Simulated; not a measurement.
Given:

K2S (anti-fluorite, Fm-3m), a = b = c = 7.406 Å, α = β = γ = 90.00°; the cell used has 3 atoms.

This is the r²SCAN-relaxed structure.

Task: All from r²SCAN in a plane-wave PAW code, unless another level is named. Give the bulk modulus (Birch–Murnaghan fit).

Result: 20.2 GPa.

Task: Predict the elastic constants (relaxed ions, GPa).

Result: C11 = 35.2, C12 = 12.7, C44 = 9.0.

The r²SCAN relaxation kept the symmetry of its start; of distortions, only those at the zone centre were tested.

Potentials: the later of the program's two PAW sets.
